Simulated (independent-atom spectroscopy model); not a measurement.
X-ray reflectivity of Al / SrTiO₃

Simulated: specular X-ray reflectivity by Parratt recursion with Névot-Croce roughness and Henke factors; no beam divergence or background; θ is the grazing angle of incidence, not 2θ. Photon energy 17479.3 eV; layers from the top.

| layer | density (g/cm³) | thickness (nm) | roughness of its top (nm) |
| --- | --- | --- | --- |
| Al | 2.44 | 40.5 | 0.59 |
| SrTiO₃ | 5.12 | substrate | 0.97 |

(θ (°), log₁₀ R): (0.060, 0.00), (0.070, 0.00), (0.080, 0.00), (0.090, -0.01), (0.100, -0.01), (0.110, -0.20), (0.120, -0.06), (0.130, -0.18), (0.140, -0.22), (0.150, -0.61), (0.160, -1.60), (0.170, -1.55), (0.180, -1.29), (0.190, -1.55), (0.200, -2.55), (0.210, -2.45), (0.220, -1.91), (0.230, -1.97), (0.240, -2.53), (0.250, -4.26), (0.260, -2.55), (0.270, -2.33), (0.280, -2.56), (0.290, -3.43), (0.300, -3.56), (0.310, -2.82), (0.320, -2.74), (0.330, -3.08), (0.340, -4.28), (0.350, -3.60), (0.360, -3.12), (0.370, -3.12), (0.380, -3.54), (0.390, -4.73), (0.400, -3.77), (0.410, -3.42), (0.420, -3.48), (0.430, -3.95), (0.440, -4.80), (0.450, -3.98)

The reflectivity stays below one half from 0.15° on. Away from its ends the grid shows 8 minima deeper than 0.02 in log₁₀ R, and log₁₀ R is -4.0 at 0.45°.
